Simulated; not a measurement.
ScPdN2 in space group R-3m (No. 166; Sc on 3b, Pd on 3a, N on 6c), plane-wave PAW PBEsol, all energies at zero smearing, with the estimated change up to a 700 eV cutoff added, with one set of potentials and settings (totals compare only within such a set). Cell of 4 atoms (1 Sc, 1 Pd, 2 N): -9775.806 eV.

| element | reference phase | E (eV/atom) |
|---|---|---|
| Sc | P6_3/mmc, 2 atoms in the cell | -2111.3699 |
| Pd | Fm-3m, 1 atoms in the cell | -6906.6520 |
| N | P2_13, 8 atoms in the cell | -378.4882 |

Formation energy per atom, worked out: (-9775.806 − 1×(-2111.3699) − 1×(-6906.6520) − 2×(-378.4882))/4 = -0.202 eV/atom (-19 kJ per mol of atoms), at 0 K, without zero-point energy or fitted corrections.

The start of the workflow was typed in or built on a structure type; neither database checked (COD, Materials Project) lists it. Whether it is the stable phase at ambient conditions was not checked. The cell was relaxed with PBEsol under the symmetry of its start; whether a distortion lowers the energy is not shown. No spin polarisation was allowed. The references are the lowest solids computed at this level, not always the standard phases (solids in place of the gases).

Potentials: the later of the program's two PAW sets.
